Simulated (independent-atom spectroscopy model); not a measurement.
X-ray reflectivity of Sn / GaN

Calculated: specular X-ray reflectivity by Parratt recursion with Névot-Croce roughness and Henke factors; no beam divergence or background; θ is the grazing angle of incidence, not 2θ. Photon energy 17479.3 eV; layers from the top.

```
layer  density (g/cm³)  thickness (nm)  roughness of its top (nm)
   Sn             6.45            5.44                       0.24
  GaN             6.15       substrate                       0.25
```

(θ (°), log₁₀ R): (0.100, -0.02), (0.150, -0.09), (0.200, -1.32), (0.250, -1.91), (0.300, -2.28), (0.350, -2.54), (0.400, -2.78), (0.450, -3.01), (0.500, -3.25), (0.550, -3.47), (0.600, -3.66), (0.650, -3.80), (0.700, -3.91), (0.750, -4.02), (0.800, -4.15), (0.850, -4.30), (0.900, -4.46), (0.950, -4.60), (1.000, -4.71), (1.050, -4.79), (1.100, -4.86), (1.150, -4.95), (1.200, -5.07), (1.250, -5.20), (1.300, -5.33), (1.350, -5.44), (1.400, -5.51), (1.450, -5.57), (1.500, -5.64), (1.550, -5.74), (1.600, -5.86), (1.650, -5.98), (1.700, -6.09), (1.750, -6.17), (1.800, -6.23), (1.850, -6.30), (1.900, -6.38), (1.950, -6.49), (2.000, -6.61), (2.050, -6.73), (2.100, -6.82), (2.150, -6.89), (2.200, -6.95), (2.250, -7.02), (2.300, -7.12), (2.350, -7.24), (2.400, -7.36), (2.450, -7.47), (2.500, -7.55), (2.550, -7.62)

The reflectivity stays below one half from 0.2° on. Away from its ends the grid shows no minima deeper than 0.02 in log₁₀ R, and log₁₀ R is -7.6 at 2.55°.
